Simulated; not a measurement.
Input:

Input:
```yaml
crystal:
  lattice:
    - [3.8869753724, 0.0, 0.0]
    - [-1.9434876862, 3.3662194164, 0.0]
    - [0.0, 0.0, 31.0]
  periodic: [true, true, false]
  atoms:
    - { symbol: Ca, position: [0.3333333333, 0.6666666667, 0.4614948279] }
    - { symbol: O, position: [0.6666666667, 0.3333333333, 0.462924637] }
    - { symbol: O, position: [0.3333333333, 0.6666666667, 0.537075363] }
    - { symbol: Ca, position: [0.6666666667, 0.3333333333, 0.5385051721] }
kpoints:
  mp_grid: { grid: [12, 12, 1] }
basis: { xc_grid: 2 }
hamiltonian:
  xc: pbe
  pseudopotentials: { kind: paw }
scf:
  occupations: { method: fixed }
output:
  optics: { e_range: [0.0, 10.0], de: 0.05, sigma: 0.1, bands: { spectra_wanted_up_to: 8 eV } }
```

Output (shortened):

```
output.optics: the spectra are integrated over the Brillouin zone by k·p interpolation around the k-points, where levels, occupations, output.optics.sigma and …
Pseudopotential: Ca, paw, valence charge 10
Pseudopotential: O, paw, valence charge 6
Functional definition: PBE
Crystal: 4 atoms, lattice volume = 405.617 Å³
Basis set: ecut = 420 eV, 7999 PW (Γ), exchange–correlation on 54×54×432 points (8 copies of the dense FFT grid, shifted against one another)
Bands: 20, of which v1, the nominal top of the filled ones, is band 16 counted from 1 (15 counted from 0)
Symmetry: 12 space group operations
Space group: P-3m1 (ITA 164), of the structure as read, at distance tolerance 7.4e-5 Å
k-points: 19 of 144
SCF iter   1: F=—  HF=-4774.295582 eV  |F-HF|=—  |Δ(HF+E_count)|=         —  Δρ=6.68e-4  dr2=4.84e-3  ethr=1.77e-3  ⟨swp⟩=6.9  Hψ=2062  notcnv=0  defer=40
preconditioner: auto → none
SCF iter   2: F=—  HF=-4774.299838 eV  |F-HF|=—  |Δ(HF+E_count)|=   4.26e-3  Δρ=3.75e-4  dr2=7.29e-4  ethr=1.51e-5  ⟨swp⟩=4.8  Hψ=1103  notcnv=0  defer=37
SCF iter   3: F=—  HF=-4774.301082 eV  |F-HF|=—  |Δ(HF+E_count)|=   1.24e-3  Δρ=2.84e-4  dr2=3.18e-4  ethr=2.28e-6  ⟨swp⟩=4.3  Hψ=847  notcnv=0  defer=38
SCF iter   4: F=—  HF=-4774.301243 eV  |F-HF|=—  |Δ(HF+E_count)|=   1.61e-4  Δρ=1.32e-4  dr2=8.64e-5  ethr=9.92e-7  ⟨swp⟩=2.9  Hψ=635  notcnv=0  defer=38
SCF iter   5: F=—  HF=-4774.301220 eV  |F-HF|=—  |Δ(HF+E_count)|=   2.30e-5  Δρ=3.02e-5  dr2=3.12e-6  ethr=2.70e-7  ⟨swp⟩=3.1  Hψ=650  notcnv=0  defer=38
SCF iter   6: F=—  HF=-4774.301347 eV  |F-HF|=—  |Δ(HF+E_count)|=   1.27e-4  Δρ=9.36e-6  dr2=3.44e-7  ethr=9.74e-9  ⟨swp⟩=2.9  Hψ=745  notcnv=0  defer=38
SCF iter   7: F=—  HF=-4774.301348 eV  |F-HF|=—  |Δ(HF+E_count)|=   5.55e-7  Δρ=2.69e-6  dr2=2.25e-8  ethr=1.08e-9  ⟨swp⟩=2.9  Hψ=610  notcnv=0  defer=38
SCF iter   8: F=—  HF=-4774.301348 eV  |F-HF|=—  |Δ(HF+E_count)|=   2.84e-8  Δρ=3.51e-7  dr2=5.00e-10  ethr=7.03e-11  ⟨swp⟩=2.9  Hψ=723  notcnv=0  defer=38
SCF iter  10: F=-4774.301348 eV  HF=-4774.301348 eV  |F-HF|=3.64e-12  |Δ(HF+E_count)|=  1.64e-11  Δρ=1.50e-8  dr2=8.00e-13  ethr=1.00e-12  ⟨swp⟩=14.7  Hψ=2170  notcnv=0
SCF 1 converged in 10 iterations: F = -4774.301348 eV  dr2 = 8.00e-13
NSCF: frozen V_eff on 19 k-points
Optics k sum: 0 of 19 k-points
Optics k sum: 1 of 19 k-points
Optics k sum: 2 of 19 k-points
Optics k sum: 3 of 19 k-points
Optics k sum: 4 of 19 k-points
Optics k sum: 5 of 19 k-points
Optics k sum: 6 of 19 k-points
Optics k sum: 7 of 19 k-points
Optics k sum: 8 of 19 k-points
Optics k sum: 9 of 19 k-points
Optics k sum: 10 of 19 k-points
Optics k sum: 11 of 19 k-points
Optics k sum: 12 of 19 k-points
Optics k sum: 13 of 19 k-points
Optics k sum: 14 of 19 k-points
Optics k sum: 15 of 19 k-points
Optics k sum: 16 of 19 k-points
Optics k sum: 17 of 19 k-points
Optics k sum: 18 of 19 k-points
Optics k sum: 19 of 19 k-points
Optics k sum: 0 of 19 k-points
Optics k sum: 1 of 19 k-points
Optics k sum: 2 of 19 k-points
Optics k sum: 3 of 19 k-points
Optics k sum: 4 of 19 k-points
Optics k sum: 5 of 19 k-points
Optics k sum: 6 of 19 k-points
Optics k sum: 7 of 19 k-points
Optics k sum: 8 of 19 k-points
Optics k sum: 9 of 19 k-points
Optics k sum: 10 of 19 k-points
Optics k sum: 11 of 19 k-points
Optics k sum: 12 of 19 k-points
Optics k sum: 13 of 19 k-points
Optics k sum: 14 of 19 k-points
Optics k sum: 15 of 19 k-points
Optics k sum: 16 of 19 k-points
Optics k sum: 17 of 19 k-points
Optics k sum: 18 of 19 k-points
Optics k sum: 19 of 19 k-points
NSCF: frozen V_eff on 1 k-points
NSCF: frozen V_eff on 1 k-points
NSCF: frozen V_eff on 1 k-points
output.optics: what the bands over the 41 summed would add to eps1, eps2 and the energy-loss function is held between a lower and an upper bound (14 Lanczos …
SCF converged after 10 iterations
Free energy (F): -4774.301348 eV
Harris-Foulkes:  -4774.301348 eV  (|F-HF|=3.64e-12)
Internal energy: -4774.301348 eV  (E = F + TS)
E sigma→0 (E₀):  -4774.301348 eV
Fermi energy:    -4.191186 eV
--- Per-component energies (eV) ---
  E_band       = -572.723662
  E_kinetic    = 910.883855
  E_local      = -46886.376468  (includes V_loc(G=0)·N_el)
  E_nonlocal   = 223.319578
  E_hartree    = 22957.254911
  E_xc         = -425.388607
  E_vxc        = -534.985020  (∫ρ·V_xc dr)
  E_paw        = -2032.560283  (= ΣΔE_a)
  E_vpaw       = -200.080186  (= ΣTr[D̂ρ^β])
  E_aug_tail   = 0.004850  (compensation charges beyond the density's cutoff)
  E_ewald      = 20478.560817
  E_smearing   =  0.000000  (= −TS)
  E_closure    =  0.000000  (closes the sum)
  Σ components = -4774.301348   (vs F -4774.301348, Δ=0.00e0)
  [band-id]    e_kinetic+e_local+e_nonlocal+2·e_hartree+e_vxc+e_vpaw+e_augmentation_tail = -572.723570   (vs E_band -572.723662, Δ=9.20e-5)
--- Band table (eV; the first three rows and the last of 19) ---
  k-point 0: bands = ["-41.6806", "-41.6047", "-23.1046", "-22.7501", "-22.6835", "-22.6835", "-22.5780", "-22.5780", "-18.9552", "-18.8823", "-5.0378", "-5.0378", "-4.9916", "-4.9916", "-4.9518", "-4.6004", "-1.3752 (-1.3753°)", "-0.7672 (-0.7675°)", "0.1786", "0.3488"]
  k-point 1: bands = ["-41.6782", "-41.6046", "-23.1101", "-22.8124", "-22.6890", "-22.6615", "-22.6051", "-22.5796", "-18.9063", "-18.8377", "-5.1107", "-5.0632", "-5.0125", "-4.9355", "-4.9097", "-4.5732", "-1.2584 (-1.2585°)", "-0.6886 (-0.6888°)", "0.2842", "0.4390"]
  k-point 2: bands = ["-41.6716", "-41.6046", "-23.1315", "-22.9323", "-22.7036", "-22.6709", "-22.6450", "-22.5843", "-18.7780", "-18.7202", "-5.2644", "-5.1502", "-4.9270", "-4.8769", "-4.7942", "-4.5326", "-0.9422 (-0.9422°)", "-0.4528 (-0.4530°)", "0.5847", "0.7085"]
  k-point 18: bands = ["-41.6221", "-41.6221", "-23.3198", "-23.3198", "-22.8454", "-22.7059", "-22.7059", "-22.6629", "-18.2228", "-18.2228", "-5.1769", "-5.1769", "-4.7723", "-4.5890", "-4.5890", "-4.1912", "0.6353", "0.8928", "1.4258", "2.2859"]
  ° read free of the cell's end (the report's vacuum.weakly_bound_levels)
```

Cost: around 80 core-seconds (rough) on shared cores.

The layer was typed in or built on a layer type; whether it exists free-standing was not checked. The PBE relaxation kept the symmetry of its start; whether a distortion lowers the energy is not shown.

Potentials: the later of the program's two PAW sets.

The program is a plane-wave DFT code.
